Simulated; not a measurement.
FeP4 in space group C222_1 (No. 20; Fe on 4b, P on 8c, P on 8c), the unnamed program at the PBE level (PAW). The conduction-band minimum lies on the T–Y line, 24 % of the way from T, with 2 equivalent valleys. Second derivatives d²E/dk² of the lowest band at one valley (eV·Å²), along Cartesian directions:

```
direction  d²E/dk²
---------  -------
[100]        12.72
[010]        6.338
[001]        21.02
[110]        9.526
[101]        16.87
[011]        13.69
```

### Question
Find the principal effective masses, the density-of-states mass and the conductivity mass.

### Answer
Off-diagonal terms follow from H_xy = H[110] − (H_xx + H_yy)/2, and m*/mₑ = 7.620 eV·Å² over each eigenvalue: 0.36, 0.60, 1.2. One valley's DOS mass (m₁m₂m₃)^(1/3) = 0.64, conductivity mass 3/(Σ 1/mᵢ) = 0.57 mₑ.

### Question
What effective density of states Nc follows at 300 K for parabolic valleys?

### Answer
Nc = 2.509e19 × 2 × (0.64)^(3/2) ≈ 2.6e19 cm⁻³.

The first step of the workflow began from a Materials Project structure, measured or hypothetical; the Crystallography Open Database files this formula in space group No. 20, but the cells were not matched. Its standing as an ambient phase is unchecked. Symmetry was held in the PBE relaxation; whether a distortion lowers the energy is not shown. The run is not spin-polarised.

Potentials: the later of the program's two PAW sets.

Edges and masses are those of Kohn–Sham bands, whose gap is no quasiparticle gap.
